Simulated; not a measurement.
Relaxed hypothetical Rh (diamond):

```yaml
crystal:
  lattice:
    - [0.00000, 5.43306, 5.43306]
    - [2.71653, 0.00000, 2.71653]
    - [2.71653, 2.71653, 0.00000]
  atoms:
    - { symbol: Rh, position: [0.37500, 0.75000, 0.75000] }
    - { symbol: Rh, position: [0.87500, 0.75000, 0.75000] }
    - { symbol: Rh, position: [0.25000, 0.50000, 0.50000] }
    - { symbol: Rh, position: [0.75000, 0.50000, 0.50000] }
```

A phonon eigenvector at L = (0.5, 0.0, 0.0) is frozen into this cell: atom i moves by Q times the vector below, so Q is the largest atomic displacement, in Å. The cell is held. (q is in reciprocal vectors of the primitive cell; the cell shown is doubled to hold the pattern.)

```
atom       x       y       z
----  ------  ------  ------
Rh1   -0.577   0.577   0.577
Rh2    0.577  -0.577  -0.577
Rh3    0.577  -0.577  -0.577
Rh4   -0.577   0.577   0.577
```

Calculation: PBEsol (plane waves to 420 eV, PAW, scalar-relativistic). k mesh 15×15×15 (Γ-centred), Fermi-Dirac smearing 0.05 eV. With partly filled bands, energies and forces of such displacements shift with the k mesh and the smearing. Rh is run without spin polarisation. Rh was placed on the diamond prototype; in this space group it isn't among the measured cells at hand, so it is a hypothetical phase, unless it forms under other conditions; the measured ambient cells at hand have space group No. 225. Rh was relaxed with its symmetry unable to fall.

At one point of the scan the forces (eV/Å) are:

| atom | Fx | Fy | Fz |
|---|---|---|---|
| Rh1 | -0.384 | 0.384 | 0.384 |
| Rh2 | 0.343 | -0.343 | -0.343 |
| Rh3 | 0.384 | -0.384 | -0.384 |
| Rh4 | -0.343 | 0.343 | 0.343 |

Question: Which point is it?
(A) Q = -0.083 Å
(B) Q = -0.100 Å
(C) Q = -0.050 Å
(D) Q = -0.033 Å

Answer: C, Q = -0.050 Å

(A displaced cell: forces are minus the slopes of the energy, force constants its curvatures, and phonons follow from these.)
